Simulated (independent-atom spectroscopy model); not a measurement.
# Photoelectron survey of Cs₃Bi₂Cl₉

Material: Cs₃Bi₂Cl₉, density 3.878 g/cm³ (from a DFT-relaxed cell). Simulated without chemical shifts from Dirac-Slater cross sections, dipole angular factors and TPP-2M paths; analyser transmission is flat. The TPP-2M gap parameter is set to 0, which shortens the paths if the solid is an insulator. Listed are full shells bound by more than 14 eV, with kinetic energy above 150 eV and area above 1 % of the strongest (a doublet is listed only if both partners pass the cuts on binding and kinetic energy, and then whole if its stronger partner passes 1 %); Auger lines and the 2s levels of N, O and F are left out, and shallow levels are bands in real solids.

Conditions: photon energy 1486.7 eV, 45° between source and analyser.

```tsv
binding energy (eV)	assignment	relative intensity
18.0	Cl 3s	3.4
22.7	Cs 5s	1.1
23.8	Bi 5d5/2	8.0
26.9	Bi 5d3/2	5.7
77.5	Cs 4d5/2	20.6
79.8	Cs 4d3/2	14.3
92.6	Bi 5p3/2	6.1
119.0	Bi 5p1/2	2.3
157.0	Bi 4f7/2	61.0
159.3	Bi 5s	2.2
161.3	Cs 4p3/2	15.3
162.3	Bi 4f5/2	47.8
172.4	Cs 4p1/2	7.5
200.0	Cl 2p3/2	28.4
202.0	Cl 2p1/2	14.5
232.3	Cs 4s	5.9
270.0	Cl 2s	27.3
440.1	Bi 4d5/2	48.8
464.0	Bi 4d3/2	33.2
678.8	Bi 4p3/2	19.3
726.6	Cs 3d5/2	100.0
740.5	Cs 3d3/2	68.4
805.2	Bi 4p1/2	5.5
939.0	Bi 4s	4.1
1003.0	Cs 3p3/2	34.4
1071.0	Cs 3p1/2	14.5
1211.0	Cs 3s	7.0
```

Q: How do the shares of the listed intensity compare with the atomic fractions?

A: Cs: 47.6 % of the intensity, 21.4 % of the atoms; Bi: 40.2 % of the intensity, 14.3 % of the atoms; Cl: 12.1 % of the intensity, 64.3 % of the atoms. Subshell cross sections and mean free paths differ from peak to peak.
